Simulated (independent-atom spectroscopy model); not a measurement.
X-ray reflectivity of SrTiO₃ / Si

Simulated: specular X-ray reflectivity by Parratt recursion with Névot-Croce roughness and Henke factors; no beam divergence or background; θ is the grazing angle of incidence, not 2θ. Photon energy 10000 eV; layers from the top.

```tsv
layer	density (g/cm³)	thickness (nm)	roughness of its top (nm)
SrTiO₃	5.06	19.8	0.78
Si	2.33	substrate	0.79
```

| θ (°) | log₁₀ R |
| --- | --- |
| 0.09 | -0.01 |
| 0.13 | -0.02 |
| 0.17 | -0.03 |
| 0.21 | -0.05 |
| 0.25 | -0.18 |
| 0.29 | -1.02 |
| 0.33 | -1.44 |
| 0.37 | -1.37 |
| 0.41 | -2.01 |
| 0.45 | -2.63 |
| 0.49 | -2.16 |
| 0.53 | -2.29 |
| 0.57 | -2.96 |
| 0.61 | -3.31 |
| 0.65 | -2.87 |
| 0.69 | -2.95 |
| 0.73 | -3.50 |
| 0.77 | -4.05 |
| 0.81 | -3.54 |
| 0.85 | -3.52 |
| 0.89 | -3.92 |
| 0.93 | -4.70 |
| 0.97 | -4.25 |
| 1.01 | -4.08 |
| 1.05 | -4.34 |
| 1.09 | -5.06 |
| 1.13 | -5.04 |
| 1.17 | -4.69 |
| 1.21 | -4.80 |
| 1.25 | -5.34 |
| 1.29 | -5.87 |
| 1.33 | -5.38 |
| 1.37 | -5.33 |
| 1.41 | -5.68 |
| 1.45 | -6.45 |
| 1.49 | -6.17 |
| 1.53 | -5.94 |
| 1.57 | -6.13 |
| 1.61 | -6.75 |
| 1.65 | -7.06 |

The reflectivity stays below one half from 0.29° on. Away from its ends the grid shows 8 minima deeper than 0.02 in log₁₀ R, and log₁₀ R is -7.1 at 1.65°.
